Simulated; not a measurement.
Starting cell, Mg2Sn (antifluorite type, space group Fm-3m):

```yaml
crystal:
  lattice:
    - [0.00000, 6.81611, 6.81611]
    - [3.40806, 3.40806, 6.81611]
    - [3.40806, 3.40806, 0.00000]
  atoms:
    - { symbol: Sn, position: [0.00000, 0.00000, 0.00000] }
    - { symbol: Sn, position: [0.50000, 0.00000, 0.00000] }
    - { symbol: Mg, position: [0.00000, 0.25000, 0.25000] }
    - { symbol: Mg, position: [0.50000, 0.25000, 0.25000] }
    - { symbol: Mg, position: [0.00000, 0.75000, 0.75000] }
    - { symbol: Mg, position: [0.50000, 0.75000, 0.75000] }
```

The atoms are displaced by Q × the pattern below (from a DFPT mode at X = (0.5, 0.5, 0.0), largest move 1; Q in Å), at fixed cell. It is one choice among 2 degenerate patterns. (q is in reciprocal vectors of the primitive cell; the cell shown is doubled to hold the pattern.)

```
atom       x       y      z
----  ------  ------  -----
Sn1    0.267   0.000  0.000
Sn2   -0.267   0.000  0.000
Mg3    0.000  -1.000  0.000
Mg4    0.000   1.000  0.000
Mg5    0.000  -1.000  0.000
Mg6    0.000   1.000  0.000
```

All values below come from PBE (plane waves to 420 eV, PAW, scalar-relativistic). k mesh 12×12×12 (Γ-centred), Fermi-Dirac smearing 0.05 eV. E stands for the smeared free energy. With partly filled bands, energies and forces of such displacements shift with the k mesh and the smearing. At this level the bands of Mg2Sn touch or barely overlap; measurements give the solid a gap. Mg2Sn was relaxed with its symmetry unable to fall. ΔE is measured from the undisplaced structure. The last digit holds for this mesh only.

| Q (Å) | ΔE (meV/cell) |
|---|---|
| -0.180 | withheld |
| -0.150 | 225.8 |
| -0.120 | 143.1 |
| -0.090 | 79.9 |
| -0.060 | 35.3 |
| -0.030 | 8.8 |
| 0.000 | 0.0 |
| 0.030 | 8.8 |
| 0.060 | 35.3 |
| 0.090 | 79.9 |
| 0.120 | 143.1 |
| 0.150 | 225.8 |
| 0.180 | withheld |

Fit an even polynomial form (powers 2, 4) to the given rows and predict ΔE at Q = 0.180.

Least squares on the 11 given rows: ΔE = (9765)·Q² + (12020)·Q⁴, in meV/cell with Q in Å; root-mean-square residual 0.01 meV/cell. At 0.180 the fit gives 329.0 meV/cell; the calculation gives 329.0 meV/cell, the same to the digits shown. The quadratic term alone would give 316.4 meV/cell.

(A displaced cell: forces are minus the slopes of the energy, force constants its curvatures, and phonons follow from these.)
